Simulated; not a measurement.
### Question
SnS (rock salt, Fm-3m) is relaxed with DFT-PBE with PAW potentials. What lattice parameters of the conventional cell result?

### Answer
a = 5.845 Å.

### Question
Is it a metal or does it have a gap at this level?

### Answer
No gap at this level.

The workflow started from an entry of the Crystallography Open Database (COD), which files this formula under 3 space groups. It is not the phase usual at ambient conditions (space group No. 62). The cell keeps a stress of up to 0.2 GPa. The cell was relaxed with PBE under the symmetry of its start; whether a distortion lowers the energy is not shown. Spin–orbit coupling is left out wherever it is not named.

Potentials: the later of the program's two PAW sets.
